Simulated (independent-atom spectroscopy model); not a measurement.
Simulated ion backscattering from a thin film (Rutherford cross sections with L'Ecuyer screening, mean atomic weights, no energy loss or resonances); ideal resolution, and atoms about as light as the ion give no peak. Conditions: 2 MeV ⁴He ions, scattering angle 165°.

Q: Which composition gives this spectrum?

```tsv
energy (keV)	relative intensity
1529	50.5
1818	72.1
1846	100.0
```

In this model the signal per atom, relative to the largest, is 0.126 for the peak at 1529, 0.721 for the peak at 1818, 1.00 for the peak at 1846.

A. Ho₂Ni₂Au
B. Ho₂Ni₃Au₂
C. HoNi₄Au
D. Ho₂Ni₄Au₃

A: C. Assignments: 1529 Ni, 1818 Ho, 1846 Au. Intensity over signal per atom gives Ni 50.5/0.126 ≈ 400, Ho 72.1/0.721 ≈ 100, Au 100.0/1.00 ≈ 100, in the ratio 4 : 1 : 1.
